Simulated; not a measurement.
Input:

Li₂S:
```
Li2S
1.0
    0.00000     2.85282     2.85282
    2.85282     0.00000     2.85282
    2.85282     2.85282     0.00000
Li S
2 1
Cartesian
  1.42641   1.42641   1.42641
  4.27923   4.27923   4.27923
  0.00000   0.00000   0.00000
```

This is the PBE-relaxed structure.

Problem. All from plane-wave PAW PBE, unless another level is named. Predict the Bader charges.

Solution. Li +0.86, S -1.72 e.

Space group Fm-3m (anti-fluorite). The cell was relaxed with PBE under the symmetry of its start.

Potentials: the later of the program's two PAW sets.
